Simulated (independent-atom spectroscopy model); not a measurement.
# Ho₂Au: ion backscattering

Material: Ho₂Au, density 11.513 g/cm³ (from a cell in the Crystallography Open Database). Simulated ion backscattering from a thin film (Rutherford cross sections with L'Ecuyer screening, mean atomic weights, no energy loss or resonances); ideal resolution, and atoms about as light as the ion give no peak.

Conditions: 0.2 MeV ¹H ions, scattering angle 150°.

| energy (keV) | assignment | relative intensity | kinematic factor | cross section (b/sr) |
| --- | --- | --- | --- | --- |
| 195.5 | Ho | 100.0 | 0.9775 | 156 |
| 196.2 | Au | 68.3 | 0.9811 | 213 |

Question: How do the shares of the listed intensity compare with the atomic fractions?

Answer: Ho: 59.4 % of the intensity, 66.7 % of the atoms; Au: 40.6 % of the intensity, 33.3 % of the atoms. The Rutherford cross section grows roughly as Z².
